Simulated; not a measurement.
From formation energies to a reaction energy: Al3Te3H

Method: DFT PBE, scalar-relativistic, plane waves, PAW. Settings: cutoff 420 eV, Γ-centred meshes spaced at most about 0.3 Å⁻¹, and about 0.25 Å⁻¹ or finer for metals (2π included), Gaussian smearing. No spin polarisation.

Energies over the elements count from the elements' standard structures at the same level (H₂ as a molecule), with no fitted energy shifts.

All energies are static (0 K, no zero-point motion). No dispersion correction is applied, so the spacing and binding between layers, chains or molecules are poorly described (Al2Te3 P2_1/c). Spin–orbit coupling, which can matter for Te, is left out. The reference form of Te is held partly by dispersion forces, which this level lacks. With hydrogen, zero-point motion can shift formation energies by some tens of meV/atom.

A trial structure of Al3Te3H (reached from: random cell; relaxed: space group Pm-3m (No. 221), a = 5.588 Å) has a formation energy of 0.262 eV/atom. At its composition the lowest mixture among the elements and 6 reference phases computed alike (others may be missing) consists of these:

```json
{"phase": "Al (solid)", "source": "element", "ΔE_f (eV/atom)": "0.000"}
{"phase": "AlH3 (Fd-3m)", "source": "Materials Project", "ΔE_f (eV/atom)": "-0.012"}
{"phase": "Al2Te3 (P2_1/c)", "source": "Materials Project", "ΔE_f (eV/atom)": "-0.456"}
```

**Question.** Write the balanced decomposition and find its energy per atom, per formula unit and per mole of formula units.

**Answer.** Balancing Al, Te and H gives 3 Al3Te3H → 2 Al + AlH3 + 3 Al2Te3. The left side holds 21 atoms, and the products take 2/21 (Al), 4/21 (AlH3) and 15/21 (Al2Te3) of them. The mixture therefore lies at 2/21 × (0.000) + 4/21 × (-0.012) + 15/21 × (-0.456) = -0.328 eV/atom. The reaction energy is -0.328 − (0.262) = -0.590 eV/atom. Times 7 atoms that is -4.130 eV per Al3Te3H, and times 96.485 it is -398 kJ per mole of Al3Te3H. Decomposition is downhill, so the trial structure is unstable against this mixture.
